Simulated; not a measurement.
BeO (wurtzite, P6_3mc) at seven volumes, r²SCAN (plane waves, PAW), shape and atoms relaxed at each. One row is withheld.

| V (Å³/atom) | P (GPa) | gap on the k-mesh (eV) |
|---|---|---|
| 6.232 | 25.33 | 9.64 |
| 6.437 | 15.65 | 9.25 |
| 6.643 | 7.27 | 8.89 |
| 6.848 | 0.01 | 8.55 |
| 7.054 | -6.30 | 8.23 |
| 7.259 | ? | ? |
| 7.465 | -16.53 | 7.64 |

Fit the shown pressures and predict the withheld one.

P = (3/2)B₀(x^(7/2) − x^(5/2))[1 + (3/4)(B′ − 4)(x − 1)] with x = (V₀/V)^(2/3). Least squares on the six rows gives V₀ = 6.848 Å³/atom, B₀ = 225 GPa, B′ = 3.73. At V = 7.259, x = 0.9619 and P = -11.76 GPa. The run itself gave -11.77 GPa.

Do the same for the gap.

A parabola in y = ln(V/V₀) gives E_g = 8.55 + (-11.0)y + (6)y² eV; at y = 0.0583 that is 7.93 eV. The run gave 7.93 eV.

The r²SCAN relaxation kept the symmetry of its start; phonons on a q-mesh show no instability.

Potentials: the later of the program's two PAW sets.
